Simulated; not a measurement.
Input file for the program:

Input:
```yaml
crystal:
  lattice:
    - [11.6607077471, 0.0, 0.0]
    - [0.0, 5.5075564048, 0.0]
    - [0.0, 0.0, 6.8714060586]
  atoms:
    - { symbol: Ta, position: [0.058942336, 0.25, 0.1609835651] }
    - { symbol: Ta, position: [0.941057664, 0.75, 0.8390164349] }
    - { symbol: Ta, position: [0.441057664, 0.75, 0.6609835651] }
    - { symbol: Ta, position: [0.558942336, 0.25, 0.3390164349] }
    - { symbol: As, position: [0.8460311605, 0.25, 0.5275216816] }
    - { symbol: As, position: [0.1539688395, 0.75, 0.4724783184] }
    - { symbol: As, position: [0.6539688395, 0.75, 0.0275216816] }
    - { symbol: As, position: [0.3460311605, 0.25, 0.9724783184] }
    - { symbol: O, position: [0.2048850605, 0.25, 0.017721474] }
    - { symbol: O, position: [0.7951149395, 0.75, 0.982278526] }
    - { symbol: O, position: [0.2951149395, 0.75, 0.517721474] }
    - { symbol: O, position: [0.7048850605, 0.25, 0.482278526] }
    - { symbol: O, position: [0.1226598768, 0.4990955051, 0.3486095736] }
    - { symbol: O, position: [0.8773401232, 0.5009044949, 0.6513904264] }
    - { symbol: O, position: [0.3773401232, 0.5009044949, 0.8486095736] }
    - { symbol: O, position: [0.6226598768, 0.4990955051, 0.1513904264] }
    - { symbol: O, position: [0.6226598768, 0.0009044949, 0.1513904264] }
    - { symbol: O, position: [0.3773401232, 0.9990955051, 0.8486095736] }
    - { symbol: O, position: [0.8773401232, 0.9990955051, 0.6513904264] }
    - { symbol: O, position: [0.1226598768, 0.0009044949, 0.3486095736] }
    - { symbol: O, position: [0.4138136543, 0.25, 0.1871832966] }
    - { symbol: O, position: [0.5861863457, 0.75, 0.8128167034] }
    - { symbol: O, position: [0.0861863457, 0.75, 0.6871832966] }
    - { symbol: O, position: [0.9138136543, 0.25, 0.3128167034] }
    - { symbol: O, position: [0.0, 0.0, 0.0] }
    - { symbol: O, position: [0.5, 0.0, 0.5] }
    - { symbol: O, position: [0.5, 0.5, 0.5] }
    - { symbol: O, position: [0.0, 0.5, 0.0] }
kpoints:
  mp_grid: { grid: [3, 5, 4] }
hamiltonian:
  xc: r2scan
  pseudopotentials: { kind: paw }
scf:
  occupations: { method: gaussian, width: 0.01 }
relax:
  f_tol: 0.01
  max_steps: 60
  cell: { stress_tol: 0.015 }
output: { eigenvalues: true }
```

Output (shortened):

```
Pseudopotential: Ta, paw, valence charge 13
Pseudopotential: As, paw, valence charge 15
Pseudopotential: O, paw, valence charge 6
Functional definition: r2SCAN
Crystal: 28 atoms, lattice volume = 441.295 Å³
Basis set: ecut = 500 eV, 11183 PW (Γ), exchange–correlation on 360×180×216 points (64 copies of the dense FFT grid, shifted against one another)
Bands: 144, of which v1, the nominal top of the filled ones, is band 116 counted from 1 (115 counted from 0)
Symmetry: 8 space group operations
Space group: Pnma (ITA 62), of the structure as read, at distance tolerance 7.6e-5 Å
k-points: 18 of 60
SCF 1 converged in 9 iterations: F = -70617.355665 eV  dr2 = 7.69e-8
relax step   1: F+E_penalty+E_count = -70617.35566473 eV  Δ(F+E_penalty+E_count) = +0.000e0 eV  max|allowed force component| = 1.580e-2 eV/Å  Δτ_max = 0.0000 Å  P = +0.009 GPa  Ω = 441.295 Å³  (9 SCF iters, dr2 threshold 1.00e-7 eV, accepted)
Crystal: 28 atoms, lattice volume = 441.380 Å³
Basis set: ecut = 500 eV, 11191 PW (Γ), exchange–correlation on 360×180×216 points (64 copies of the dense FFT grid, shifted against one another)
SCF 2 converged in 6 iterations: F = -70617.355759 eV  dr2 = 1.01e-8
relax step   2: F+E_penalty+E_count = -70617.35575932 eV  Δ(F+E_penalty+E_count) = -9.459e-5 eV  max|allowed force component| = 9.767e-3 eV/Å  Δτ_max = 0.0017 Å  P = +0.003 GPa  Ω = 441.380 Å³  energy of the carried Pulay correction = -3.792e-5 eV  (6 SCF …
Crystal: 28 atoms, lattice volume = 441.380 Å³
SCF 3 converged in 6 iterations: F = -70617.355799 eV  dr2 = 9.14e-12
relax step   3: F+E_penalty+E_count = -70617.35579891 eV  Δ(F+E_penalty+E_count) = -3.959e-5 eV  max|allowed force component| = 9.755e-3 eV/Å  Δτ_max = 0.0000 Å  P = +0.003 GPa  Ω = 441.380 Å³  stress off target by 6.77e-3 GPa  SCF on the basis re-selected at …
SCF converged after 6 iterations
Stability not checked: this state was not tested for a lower state beside it, because too few of the mixer's solves of this state at the end of the SCF gave a …
Free energy (F): -70617.355799 eV
Harris-Foulkes:  -70617.355799 eV  (|F-HF|=0.00e0)
Internal energy: -70617.355799 eV  (E = F + TS)
E sigma→0 (E₀):  -70617.355799 eV
Fermi energy:    5.219091 eV
--- Per-component energies (eV) ---
  E_band       = -3215.582025
  E_kinetic    = 5387.882254
  E_local      = -25496.978549  (includes V_loc(G=0)·N_el)
  E_nonlocal   = -1639.343481
  E_hartree    = 11025.589507
  E_xc         = -2560.785639
  E_vxc        = -3315.497972  (∫ρ·V_xc dr)
  E_paw        = -44324.064177  (= ΣΔE_a)
  E_vpaw       = -404.920986  (= ΣTr[D̂ρ^β])
  E_aug_tail   = 0.021285  (compensation charges beyond the density's cutoff)
  E_vtau       = 202.076570  (kinetic-family band-sum trace: ∫τ·v_τ [+ j·A + Jᵃ·Aᵃ] dr)
  E_ewald      = -13000.183427
  E_core_change = -9.493570  (= ΣΔE_core)
  E_smearing   =  0.000000  (= −TS)
  E_closure    = 0.000000  (closes the sum)
  Σ components = -70617.355799   (vs F -70617.355799, Δ=0.00e0)
--- Forces (eV/Å), atoms counted from 1 ---
  atom   1  Ta    -0.00461224     0.00000000    -0.00325106
  atom   2  Ta     0.00461224     0.00000000     0.00325106
  atom   3  Ta     0.00461224     0.00000000    -0.00325106
  atom   4  Ta    -0.00461224     0.00000000     0.00325106
  atom   5  As    -0.00155252     0.00000000     0.00368412
  atom   6  As     0.00155252     0.00000000    -0.00368412
  atom   7  As     0.00155252     0.00000000     0.00368412
  atom   8  As    -0.00155252     0.00000000    -0.00368412
  atom   9  O     -0.00276893     0.00000000     0.00975532
  atom  10  O      0.00276893     0.00000000    -0.00975532
  atom  11  O      0.00276893     0.00000000     0.00975532
  atom  12  O     -0.00276893     0.00000000    -0.00975532
  atom  13  O      0.00087085     0.00354782    -0.00167290
  atom  14  O     -0.00087085    -0.00354782     0.00167290
  atom  15  O     -0.00087085    -0.00354782    -0.00167290
  atom  16  O      0.00087085     0.00354782     0.00167290
  atom  17  O      0.00087085    -0.00354782     0.00167290
  atom  18  O     -0.00087085     0.00354782    -0.00167290
  atom  19  O     -0.00087085     0.00354782     0.00167290
  atom  20  O      0.00087085    -0.00354782    -0.00167290
  atom  21  O      0.00741601     0.00000000    -0.00034021
  atom  22  O     -0.00741601     0.00000000     0.00034021
  atom  23  O     -0.00741601     0.00000000    -0.00034021
  atom  24  O      0.00741601     0.00000000     0.00034021
  atom  25  O      0.00000000     0.00000000     0.00000000
  atom  26  O      0.00000000     0.00000000     0.00000000
  atom  27  O      0.00000000     0.00000000     0.00000000
  atom  28  O      0.00000000     0.00000000     0.00000000
  max |Σ_I F_I| component: 1.79e-18 eV/Å
--- Stress (GPa, compression-positive) ---
       -0.001229       0.000000       0.000000
        0.000000       0.003595       0.000000
        0.000000       0.000000       0.006767
  P = ⅓ Tr σ = 0.0030 GPa (0.030 kbar)
--- Band table (eV; the first three rows and the last of 18) ---
  k-point 0: bands = ["-65.9564", "-65.9564", "-65.9554", "-65.9554", "-33.4163", "-33.4161", "-33.4160", "-33.4159", "-33.4091", "-33.4090", "-33.4088", "-33.4087", "-33.4009", "-33.4009", "-33.4008", "-33.4008", "-33.2701", "-33.2701", "-33.2700", …
  k-point 1: bands = ["-65.9564", "-65.9564", "-65.9554", "-65.9554", "-33.4163", "-33.4161", "-33.4160", "-33.4159", "-33.4091", "-33.4090", "-33.4088", "-33.4087", "-33.4009", "-33.4009", "-33.4008", "-33.4008", "-33.2701", "-33.2701", "-33.2700", …
  k-point 2: bands = ["-65.9564", "-65.9564", "-65.9554", "-65.9554", "-33.4162", "-33.4162", "-33.4160", "-33.4160", "-33.4090", "-33.4090", "-33.4087", "-33.4087", "-33.4009", "-33.4009", "-33.4008", "-33.4008", "-33.2701", "-33.2701", "-33.2700", …
  k-point 17: bands = ["-65.9561", "-65.9561", "-65.9558", "-65.9558", "-33.4161", "-33.4161", "-33.4160", "-33.4160", "-33.4089", "-33.4089", "-33.4088", "-33.4088", "-33.4008", "-33.4008", "-33.4008", "-33.4008", "-33.2701", "-33.2701", "-33.2700", …
--- Relaxed structure (2 steps of the walk, 2 accepted, 1 SCFs on fresh bases) ---
  F+E_penalty+E_count = -70617.35579891 eV   max|allowed force component| = 9.755e-3 eV/Å   (the final SCF, on the basis selected at the relaxed cell)
  cell:  # Å, volume = 441.3803 Å³
    - [11.661374265030155, 0.0, 0.0]
    - [0.0, 5.507166146694956, 0.0]
    - [0.0, 0.0, 6.872821709929403]
  atoms:
    - { symbol: Ta, position: [0.058956626718642456, 0.25000000000000006, 0.1609750065959035] }
    - { symbol: Ta, position: [0.9410433732813575, 0.7500000000000001, 0.8390249934040966] }
    - { symbol: Ta, position: [0.44104337328135756, 0.7500000000000001, 0.6609750065959036] }
    - { symbol: Ta, position: [0.5589566267186424, 0.25000000000000006, 0.33902499340409653] }
    - { symbol: As, position: [0.8460383467536038, 0.25000000000000006, 0.5275475124730278] }
    - { symbol: As, position: [0.15396165324639624, 0.7500000000000001, 0.47245248752697244] }
    - { symbol: As, position: [0.6539616532463961, 0.7500000000000001, 0.027547512473027693] }
    - { symbol: As, position: [0.34603834675360384, 0.25000000000000006, 0.9724524875269724] }
    - { symbol: O, position: [0.20491476471527853, 0.25000000000000006, 0.01790881674919424] }
    - { symbol: O, position: [0.7950852352847215, 0.7500000000000001, 0.982091183250806] }
    - { symbol: O, position: [0.29508523528472147, 0.7500000000000001, 0.5179088167491943] }
    - { symbol: O, position: [0.7049147647152784, 0.25000000000000006, 0.48209118325080585] }
    - { symbol: O, position: [0.12268241346892325, 0.4991052464138602, 0.34854107252950517] }
    - { symbol: O, position: [0.8773175865310766, 0.5008947535861401, 0.651458927470495] }
    - { symbol: O, position: [0.37731758653107683, 0.5008947535861401, 0.8485410725295053] }
    - { symbol: O, position: [0.6226824134689232, 0.4991052464138602, 0.15145892747049491] }
    - { symbol: O, position: [0.6226824134689232, 0.0008947535861399162, 0.15145892747049491] }
    - { symbol: O, position: [0.37731758653107683, 0.9991052464138603, 0.8485410725295053] }
    - { symbol: O, position: [0.8773175865310766, 0.9991052464138603, 0.651458927470495] }
    - { symbol: O, position: [0.12268241346892325, 0.0008947535861399162, 0.34854107252950517] }
    - { symbol: O, position: [0.41392986787151265, 0.25000000000000006, 0.18702690895397991] }
    - { symbol: O, position: [0.5860701321284874, 0.7500000000000001, 0.8129730910460202] }
    - { symbol: O, position: [0.0860701321284874, 0.7500000000000001, 0.68702690895398] }
    - { symbol: O, position: [0.9139298678715126, 0.25000000000000006, 0.31297309104602017] }
    - { symbol: O, position: [0.0, 0.0, 0.0] }
    - { symbol: O, position: [0.5, 0.0, 0.5000000000000001] }
    - { symbol: O, position: [0.5, 0.5000000000000001, 0.5000000000000001] }
    - { symbol: O, position: [0.0, 0.5000000000000001, 0.0] }
```

Cost: very roughly 11 core-minutes on shared cores.

The first step of the workflow began from a Materials Project structure, measured or hypothetical; the Crystallography Open Database copy checked does not list it. Its standing as an ambient phase is unchecked. The r²SCAN relaxation kept the symmetry of its start; whether a distortion lowers the energy is not shown. The run is not spin-polarised. Spin–orbit coupling is left out wherever it is not named.

Potentials: the later of the program's two PAW sets.

The program is a plane-wave DFT code.
